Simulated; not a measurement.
CaTiO$_{3}$:
Space group Pm-3m (No. 221); a = b = c = 3.882 Å, α = β = γ = 90.00°

```json
[
 {"atom": "Ca", "site": "1a", "symmetry": "m-3m", "x": "0.0000", "y": "0.0000", "z": "0.0000"},
 {"atom": "Ti", "site": "1b", "symmetry": "m-3m", "x": "0.5000", "y": "0.5000", "z": "0.5000"},
 {"atom": "O", "site": "3c", "symmetry": "4/mm.m", "x": "0.0000", "y": "0.5000", "z": "0.5000"}
]
```

Relaxed with PBE. PBE (plane waves, PAW) gives a gap of 1.89 eV.

Question: What gap does HSE06 give on the same cell (PAW)?

Answer: 3.34 eV, 1.45 eV more. The hybrid was solved on a coarser mesh and at special points; its gap is the smallest among all of these.

| k | v1 PBE | c1 PBE | v1 HSE06 | c1 HSE06 |
|---|---|---|---|---|
| Γ | -0.46 | 1.89 | -0.52 | 3.34 |
| R | 0.00 | 4.50 | ___ | ___ |
| M | -0.09 | 3.86 | ___ | ___ |
| X | -0.74 | 2.07 | ___ | ___ |

Question: Top valence (v1) and lowest conduction level (c1) in eV from each method's valence maximum (which need not be a listed point): supply the withheld HSE06 values.

Answer: 
- X, v1 HSE06: -0.83
- X, c1 HSE06: 3.54
- M, v1 HSE06: -0.09
- M, c1 HSE06: 5.51
- R, v1 HSE06: 0.00
- R, c1 HSE06: 6.28

Cost on shared cores: the PBE run (SCF on a 7×7×7 mesh, then bands and DOS) about 10 core-seconds (a rough figure), the HSE06 run (SCF on 4×4×4, then a few points) roughly 40 core-seconds; the tasks are unlike.

The cell is a constructed one: a structure type filled with these elements; the Crystallography Open Database files this formula in space group No. 221, but the cells were not matched. Its standing as an ambient phase is unchecked. Symmetry was held in the PBE relaxation. At this level the phase is dynamically unstable (imaginary phonons). No spin polarisation was allowed.

Potentials: the later of the program's two PAW sets.
